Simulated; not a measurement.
Consider the following.

CoPS:
```
CELL_PARAMETERS angstrom
      5.40457     0.00000     0.00000
      0.00000     5.40457     0.00000
      0.00000     0.00000     5.40457
ATOMIC_POSITIONS crystal
  Co 0.49740 0.50260 0.00260
  Co 0.00260 0.49740 0.50260
  Co 0.99740 0.99740 0.99740
  Co 0.50260 0.00260 0.49740
  P  0.88547 0.11453 0.61453
  P  0.61453 0.88547 0.11453
  P  0.38547 0.38547 0.38547
  P  0.11453 0.61453 0.88547
  S  0.11522 0.88478 0.38478
  S  0.38478 0.11522 0.88478
  S  0.61522 0.61522 0.61522
  S  0.88478 0.38478 0.11522
```

This is the r²SCAN-relaxed structure. Cartesian axes are those of the cell as given.

All from DFT-r²SCAN with PAW potentials, unless another level is named. Predict the band gap.

1.41 eV (indirect).

What about the smallest direct gap on the standard path?

1.74 eV.

What about the formation energy from the elements (no fitted shifts)?

-0.60 eV/atom.

Next, the valence-band maximum?

off the standard path, at k = (0.000, 0.375, 0.391) in fractions of the reciprocal vectors.

And the conduction-band minimum?

on the Γ–X line, 40 % of the way from Γ (6 equivalent valleys).

Space group P2_13. The workflow started from a Materials Project entry (that database holds measured and hypothetical structures alike); the Crystallography Open Database copy checked does not list it. Whether it is the stable phase at ambient conditions was not checked. The cell was relaxed with r²SCAN under the symmetry of its start; whether a distortion lowers the energy is not shown. No spin polarisation was allowed. The references are the lowest solids computed at this level, not always the standard phases.

Potentials: the later of the program's two PAW sets.
